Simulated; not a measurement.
The relaxed structure here is a generated cell of Si2Ni: the first start was made by placing the elements on the sites of a structure type, and the end was not matched to a known phase here, so it may be hypothetical. Known forms of Si2Ni include space group No. 225.

One stationary structure of Si2Ni. Space group Fd-3m (No. 227), AFLOW prototype AB2_cF48_227_c_e (as in Ti2C). Computed with r2SCAN (plane waves to 500 eV, PAW, scalar-relativistic).

```cif
data_Ni16Si32
_chemical_formula_sum 'Ni16 Si32'
_space_group_name_H-M_alt 'Fd-3m :1'
_space_group_IT_number 227
_space_group_name_Hall 'F 4d 2 3 -1d'
_cell_length_a 8.63913
_cell_length_b 8.63913
_cell_length_c 8.63913
_cell_angle_alpha 90.000
_cell_angle_beta 90.000
_cell_angle_gamma 90.000
loop_
_atom_site_label
_atom_site_type_symbol
_atom_site_symmetry_multiplicity
_atom_site_Wyckoff_symbol
_atom_site_fract_x
_atom_site_fract_y
_atom_site_fract_z
_atom_site_occupancy
Ni1 Ni 16 c 0.12500 0.12500 0.12500 1
Si1 Si 32 e 0.39879 0.39879 0.39879 1
```
(The calculation used a cell of 12 atoms; values per cell refer to that cell.)

| Item | Result |
|---|---|
| Volume per atom | 13.43 Å³ |
| Density | 4.73 g/cm³ |
| Band gap | zero (metallic) |
| Density of states at the Fermi level | about 0.42 states/eV/atom (0.05 eV Fermi–Dirac broadening, 8×8×8 k-mesh) |
| Magnetic moment | zero (the starting moments vanished) |
| Shortest distances | Ni–Si 2.38 Å; Si–Si 2.47 Å; Ni–Ni 3.05 Å |
| k-mesh | 8×8×8 |

Band energies at high-symmetry points (eV from the Fermi level; labels of this space group; no spin-orbit coupling), from −5 eV up to 3.1 eV:

```csv
point,energies
Γ,-4.81 -3.03 -3.03 -3.02 -2.62 -2.62 -2.62 -2.50 -2.50 -2.20 -2.20 -2.20 -1.77 -1.77 -1.77 -1.49 -1.49 -1.49 -0.53 -0.53 -0.53 0.56 0.56 0.56 1.82 1.82 1.82
X,-4.63 -4.63 -4.08 -4.08 -4.06 -4.06 -3.93 -3.93 -3.44 -3.44 -3.32 -3.32 -2.49 -2.49 -2.41 -2.41 -2.11 -2.11 -1.96 -1.96 -1.23 -1.23 -1.09 -1.09 -0.77 -0.77 -0.70 -0.70 -0.21 -0.21 0.48 0.48 0.82 0.82
U,-4.99 -4.76 -4.62 -3.93 -3.86 -3.72 -3.63 -3.48 -3.24 -3.10 -3.02 -2.74 -2.53 -2.45 -2.44 -2.02 -1.98 -1.90 -1.79 -1.56 -1.48 -1.19 -0.98 -0.85 -0.68 -0.36 -0.15 0.34 0.51 0.61 0.61 1.24 1.43 2.68 2.85
K,-4.99 -4.76 -4.62 -3.93 -3.86 -3.72 -3.63 -3.48 -3.24 -3.10 -3.02 -2.74 -2.53 -2.45 -2.44 -2.02 -1.98 -1.90 -1.79 -1.56 -1.48 -1.19 -0.98 -0.85 -0.68 -0.36 -0.15 0.34 0.51 0.61 0.61 1.24 1.43 2.68 2.85
L,-4.93 -4.93 -4.76 -4.50 -4.50 -4.33 -3.50 -3.50 -3.06 -2.96 -2.96 -2.72 -2.54 -2.54 -2.53 -2.03 -2.03 -1.65 -1.65 -1.65 -1.65 -1.49 -1.41 -1.33 -0.78 -0.78 1.11 1.11 1.53 1.86 1.86 2.38 2.41 2.41 3.02
W,-4.72 -4.72 -4.71 -4.71 -4.11 -4.11 -3.79 -3.79 -3.21 -3.21 -3.01 -3.01 -2.71 -2.71 -2.41 -2.41 -1.98 -1.98 -1.81 -1.81 -1.37 -1.37 -1.29 -1.29 -0.73 -0.73 -0.46 -0.46 0.38 0.38 0.98 0.98 2.10 2.10 2.49 2.49 2.91 2.91
```

No spin polarisation in the result: the starting moments vanished. A magnetic state may lie lower.

The run could not lose the symmetry of its start: the end is stationary, and may be a saddle point rather than a minimum.
